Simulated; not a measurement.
Data sheet: AlRu (DFT)

AlRu:
```cif
data_Al4Ru4
_chemical_formula_sum 'Ru4 Al4'
_space_group_name_H-M_alt 'Fm-3m'
_space_group_IT_number 225
_space_group_name_Hall '-F 4 2 3'
_cell_length_a 4.92983
_cell_length_b 4.92983
_cell_length_c 4.92983
_cell_angle_alpha 90.000
_cell_angle_beta 90.000
_cell_angle_gamma 90.000
loop_
_atom_site_label
_atom_site_type_symbol
_atom_site_symmetry_multiplicity
_atom_site_Wyckoff_symbol
_atom_site_fract_x
_atom_site_fract_y
_atom_site_fract_z
_atom_site_occupancy
Ru1 Ru 4 a 0.00000 0.00000 0.00000 1
Al1 Al 4 b 0.50000 0.50000 0.50000 1
```
(The calculation used a cell of 2 atoms; values per cell refer to that cell.)

Space group Fm-3m (No. 225), rock salt; conventional cell a = b = c = 4.9298 Å, α = β = γ = 90.00°.

Method: the unnamed program at the PBEsol level (PAW). The cell and atoms are relaxed at this level. Other levels are named where they apply.

Cell and energy:

- Volume per atom = 14.98 Å³
- Density = 7.10 g/cm³
- Formation energy from the elements (no fitted shifts) = 0.22 eV/atom

Electronic structure:

* **Electronic character**: metallic (no gap)
* **Density of states at the Fermi level**: 1.1 states/eV per atom (mean over ±0.08 eV)
* **Gap with spin–orbit coupling**: none (metallic)

Mechanics:

- Bulk modulus (Birch–Murnaghan fit): 156 GPa
- Pressure derivative B′: 4.3
- Elastic constants (relaxed ions, GPa): C11 = 347, C12 = 60.5, C44 = -78.2
- Mechanical stability: unstable (C has a negative eigenvalue)

Phonons:

- Highest zone-centre frequency: 335 cm^-1
- Zone-centre stability: no imaginary mode at Γ

The start of the workflow was typed in or built on a structure type; neither database checked (COD, Materials Project) lists it. COD files the formula under space group No. 221, so this cell is another polymorph or a model. Its standing as an ambient phase is unchecked. The PBEsol relaxation kept the symmetry of its start. The run is not spin-polarised. Its formation energy is positive at this level, so the cell may be metastable or incomplete. As this level gives no gap, shear constants depend on the k-mesh and smearing (Fermi–Dirac, 0.1 eV here). As this level gives no gap, phonon frequencies hold no LO–TO term and depend on the k-mesh and smearing (Fermi–Dirac, 0.1 eV here). The references are the lowest solids computed at this level, not always the standard phases. Spin–orbit coupling is left out wherever it is not named.

Potentials: the earlier of the program's two PAW sets. The files were generated under PBE; for other functionals the program regenerates the frozen cores, and for LDA and PBEsol the local potential too.
